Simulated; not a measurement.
# La: Quadrupolar parameters

The cell is a COD entry, whose atoms a relaxation with PBE at fixed cell left in place.

```
La
1.0
     3.77000    0.00000    0.00000
    -1.88500    3.26492    0.00000
     0.00000    0.00000   12.15900
La
4
Direct
  0.00000 0.00000 0.00000
  0.00000 0.00000 0.50000
  0.33333 0.66667 0.75000
  0.66667 0.33333 0.25000
```

Sites (sets of like atoms) are named by element and the number of their first atom in this list.

All values are calculated (DFT, PBE, plane waves and PAW (field gradients read without the response of the frozen cores, which leaves them typically 4 to 6 % off), scalar-relativistic, 420 eV cutoff, Γ-centred 9×9×3 k-points, Fermi–Dirac smearing 0.05 eV), not measured.

C_Q = eQV_zz/h, which is 24.18 MHz for Q = 1 b and V_zz = 10²¹ V/m²; η = (V_xx − V_yy)/V_zz. Directions are in the Cartesian axes of the cell vectors above, for the atom listed; none is given where the gradient is under 0.02 or η is above 0.95.

Problem. Give the quadrupolar parameters of the distinct sites.

Solution. 

```json
{"site": "La1", "first atom": "1", "first shell": "12 La at 3.74–3.77 Å", "V_zz (10²¹ V/m²)": "0.98", "η": "0.00", "direction of V_zz (x, y, z)": "0.00 0.00 1.00"}
{"site": "La3", "first atom": "3", "first shell": "12 La at 3.74–3.77 Å", "V_zz (10²¹ V/m²)": "1.76", "η": "0.00", "direction of V_zz (x, y, z)": "0.00 0.00 1.00"}
```

An axis of threefold or higher order runs through La1 and La3, so V_zz lies along it and η is zero.

With no gap above 0.1 eV, as in a metal, the gradients can converge slowly in k. Without spin–orbit coupling (the program notes it for La) the gradients can shift by some per cent, and by up to a factor of two, as the program warns.

The relaxation (1 step) took 9.5 s of wall time (9.4 s of CPU time) and 0.49 GiB at its peak, on 1 thread of Intel Xeon Platinum 8488C (Sapphire Rapids) (x86_64; 16 cores open to the job, memory cap 3.0 GiB, no GPU), a shared host with a load of 0.4 a core.
